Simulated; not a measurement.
NaMnCl₃ in space group R-3 (No. 148; Na on 6c, Mn on 6c, Cl on 18f), r²SCAN (plane waves, PAW), all energies at zero smearing, with the estimated change up to a 700 eV cutoff added, with one set of potentials and settings (totals compare only within such a set). Cell of 10 atoms (2 Na, 2 Mn, 6 Cl): -17304.441 eV.

| element | reference phase | E (eV/atom) |
|---|---|---|
| Na | C2/m, 3 atoms in the cell | -1488.6146 |
| Mn | Cmcm, 4 atoms in the cell, spin-polarised | -3904.0010 |
| Cl | Cmce, 4 atoms in the cell | -1083.6259 |

Formation energy per atom, worked out: (-17304.441 − 2×(-1488.6146) − 2×(-3904.0010) − 6×(-1083.6259))/10 = -1.745 eV/atom (-168 kJ per mol of atoms), at 0 K, without zero-point energy or fitted corrections.

The workflow started from a Materials Project entry (that database holds measured and hypothetical structures alike); the Crystallography Open Database files this formula in space group No. 148, but the cells were not matched. Whether it is the stable phase at ambient conditions was not checked. The r²SCAN relaxation kept the symmetry of its start; whether a distortion lowers the energy is not shown. The final state is ferromagnetic, chosen from 4 collinear starts compared on coarse meshes (ties went to the first, and starts can fall back to one state), not a proven ground state. Other orbital occupations within this spin state were not tried. No Hubbard U is applied. The references are the lowest solids computed at this level, not always the standard phases (solids in place of the gases). The manganese reference at this level is an antiferromagnetic Cmcm phase, not α-Mn (plain r²SCAN puts it about 0.13 eV/atom below the α-Mn state found).

Potentials: the later of the program's two PAW sets.
